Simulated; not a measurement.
SrAg₂Ge₂:
```
SrAg2Ge2
1.0
   -2.22810     2.22810     5.41205
    2.22810    -2.22810     5.41205
    2.22810     2.22810    -5.41205
Sr Ag Ge
1 2 2
Direct
  0.00000   0.00000   0.00000
  0.75000   0.25000   0.50000
  0.25000   0.75000   0.50000
  0.61321   0.61321   0.00000
  0.38679   0.38679   0.00000
```

Relaxed with r²SCAN. Special points in fractions of this cell's reciprocal vectors: Γ (0.000, 0.000, 0.000); X (0.000, 0.000, 0.500); P (0.250, 0.250, 0.250); N (0.000, 0.500, 0.000); M (0.500, 0.500, -0.500); S (0.292, 0.708, -0.292); S0 (-0.292, 0.292, 0.292); R (-0.085, 0.085, 0.500); G (0.500, 0.500, -0.085).

Problem. List the band energies nearest the Fermi level at these points for r²SCAN in a plane-wave PAW code.

Solution. In eV from the Fermi level; about four levels below and three above (degenerate sets whole), none deeper than 8.9 eV; points with the same levels are listed once.

| k | below | above |
|---|---|---|
| Γ | -3.83 -3.59 -0.79 -0.79 | 0.62 0.62 1.20 |
| X | -2.59 -2.19 -2.12 -0.92 | 2.28 3.86 3.96 |
| P | -2.50 -2.50 -1.45 -1.45 | 1.58 5.15 5.15 |
| N | -4.81 -4.81 -3.71 -2.91 -0.68 | 0.46 1.73 1.84 |
| M | -3.83 -1.41 -1.41 0.00 | 1.08 1.71 2.43 |
| S | -4.42 -0.99 -0.85 -0.81 | 2.24 2.95 3.16 |
| R | -2.56 -1.89 -1.82 -0.72 | 2.30 3.96 3.96 |

Space group I4/mmm. The first step of the workflow began from a Materials Project structure, measured or hypothetical; the Crystallography Open Database files this formula in space group No. 139, but the cells were not matched. Its standing as an ambient phase is unchecked. The cell was relaxed with r²SCAN under the symmetry of its start; whether a distortion lowers the energy is not shown. No spin polarisation was allowed. Scalar-relativistic: spin–orbit coupling is off unless named, which matters more the heavier the elements.

Potentials: the later of the program's two PAW sets.
